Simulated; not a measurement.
**Computed properties of BAs**

BAs:
```yaml
crystal:
  lattice:
    - [2.90293, 0.00000, 0.00000]
    - [0.00000, 2.90293, 0.00000]
    - [0.00000, 0.00000, 2.90293]
  atoms:
    - { symbol: B, position: [0.00000, 0.00000, 0.00000] }
    - { symbol: As, position: [0.50000, 0.50000, 0.50000] }
```

Space group Pm-3m (No. 221), CsCl type; conventional cell a = 2.9029 Å, b = 2.9029 Å, c = 2.9029 Å, α = 90.00°, β = 90.00°, γ = 90.00°.

Method: the unnamed program at the PBEsol level (PAW). The cell and atoms are relaxed at this level. Other levels are named where they apply.

### Cell and energy

| Property | Result |
|---|---|
| Volume per atom | 12.23 Å³ |
| Density | 5.82 g/cm³ |
| Formation energy from the elements (no fitted shifts) | 1.44 eV/atom |

### Electronic structure

| Property | Result |
|---|---|
| Electronic character | metallic (no gap) |
| Density of states at the Fermi level | 0.43 states/eV per atom (mean over ±0.08 eV) |
| Gap with spin–orbit coupling | none (metallic) |

### Mechanics

| Property | Value |
|---|---|
| Bulk modulus (Birch–Murnaghan fit) | 1150 kbar |
| Pressure derivative B′ | 3.9 |
| Elastic constants (relaxed ions, GPa) | C11 = 145, C12 = 102, C44 = -20.9 |
| Mechanical stability | unstable (C has a negative eigenvalue) |

### Phonons

| Item | Result |
|---|---|
| Zone-centre stability | unstable, softest mode 190i cm⁻¹ |

The start of the workflow was typed in or built on a structure type; neither database checked (COD, Materials Project) lists it. It is not the phase usual at ambient conditions (space group No. 216). The cell was relaxed with PBEsol under the symmetry of its start. The volume moved by 26 % from the start of the relaxation. Its formation energy is positive at this level, so the cell may be metastable or incomplete. As this level gives no gap, shear constants depend on the k-mesh and smearing (Fermi–Dirac, 0.1 eV here). As this level gives no gap, phonon frequencies hold no LO–TO term and depend on the k-mesh and smearing (Fermi–Dirac, 0.1 eV here). On the denser mesh and wider smearing of the elastic run this cell carries a stress of 0.3 GPa. The references are the lowest solids computed at this level, not always the standard phases. Spin–orbit coupling is left out wherever it is not named.

Potentials: the earlier of the program's two PAW sets. The files were generated under PBE; for other functionals the program regenerates the frozen cores, and for LDA and PBEsol the local potential too.
